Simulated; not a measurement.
The relaxed structure here is a generated cell of SiNi: the first start was made by placing the elements on the sites of a structure type, and the end was not matched to a known phase here, so it may be hypothetical. Known forms of SiNi include space group No. 62.

A relaxed structure of SiNi. Calculation: PBEsol (plane waves to 420 eV, PAW, scalar-relativistic).

```xyz
2
Lattice="0.0000 2.3415 2.3415 2.3415 0.0000 2.3415 2.3415 2.3415 0.0000" Properties=species:S:1:pos:R:3 pbc="T T T"
Ni     0.0000     0.0000     0.0000
Si     2.3415     2.3415     2.3415
```

**Question.** Determine the symmetry and give the standard cell with its independent sites.

**Answer.** Space group Fm-3m (No. 225); a = 4.6830 Å, b = 4.6830 Å, c = 4.6830 Å, α = 90.00°, β = 90.00°, γ = 90.00°

```json
[
 {"atom": "Ni", "site": "4a", "symmetry": "m-3m", "x": "0.0000", "y": "0.0000", "z": "0.0000"},
 {"atom": "Si", "site": "4b", "symmetry": "m-3m", "x": "0.5000", "y": "0.5000", "z": "0.5000"}
]
```

This is the rock salt type.

**Question.** Give the shortest distances between elements (the closest pairs, up to four, under 3.6 Å).

**Answer.** Ni–Si 2.34 Å; Ni–Ni 3.31 Å; Si–Si 3.31 Å.

The volume per atom comes out as 12.84 Å³ and the density is 5.61 g/cm³. The band gap is no gap (metallic), the density of states at the Fermi level is about 0.53 states/eV/atom (0.05 eV Fermi–Dirac broadening, 17×17×17 k-mesh) and the magnetic moment is zero (the starting moments vanished).

No spin polarisation in the result: the starting moments vanished. A magnetic state may lie lower.

The run could not lower the symmetry of its start; a shaken copy of this end point relaxes with PBEsol to R-3m (No. 166), 0.40 eV/atom lower.
